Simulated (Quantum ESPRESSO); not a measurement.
**CaClF (changed cell): field gradients at the nuclei**

```
CELL_PARAMETERS angstrom
      3.83771     0.00000     0.00000
      0.00000     3.83771     0.00000
      0.00000     0.00000     6.97947
ATOMIC_POSITIONS crystal
  Ca 0.00000 0.50000 0.80577
  Ca 0.50000 0.00000 0.19423
  Cl 0.50000 0.00000 0.64509
  Cl 0.00000 0.50000 0.35491
  F  0.50000 0.50000 0.00000
  F  0.00000 0.00000 0.00000
```
The cell was made here from a computed Materials Project entry: strained by +2 % along the unique axis and by -1 % across it, atoms relaxed (PBE without dispersion, pw.x of a modified build of Quantum ESPRESSO, symmetry kept). The parent is CaClF in P4/nmm; whether this form has been observed was not checked. Stability against distortions was not tested.

Convention: |Vzz| is the largest principal value, η_Q = (Vxx − Vyy)/Vzz, |C_Q| = |eQVzz/h|. Cores are frozen. Against all-electron runs on small test molecules, this scheme's |Vzz| missed by −3 to −9 % on Cl, −6 to +4 % (−29 % in KF) on F. Ca had no test against all-electron runs. Static lattice: thermal averaging is not included.

Quadrupole moments taken as inputs (sizes, barn, from the tables of PySCF and pymatgen): ⁴³Ca 0.0408, ³⁵Cl 0.0817.

**Question.** What do the calculations give at each independent site (field gradients by PBE PAW (JTH datasets; density from pw.x of Quantum ESPRESSO, gradients reconstructed from it by a script), 25 Ha, k-mesh 6×6×4 through Γ)?

**Answer.** 
```
site             site symmetry  Vzz (10²¹ V/m²)   η_Q  ∣C_Q∣ (MHz)
---------------  -------------  ---------------  ----  -----------
Ca (atoms 1, 2)            4mm             0.68  0.00  0.67 (⁴³Ca)
Cl (atoms 3, 4)            4mm            -2.28  0.00  4.50 (³⁵Cl)
F (atoms 5, 6)            -4m2             1.11  0.00            –
```
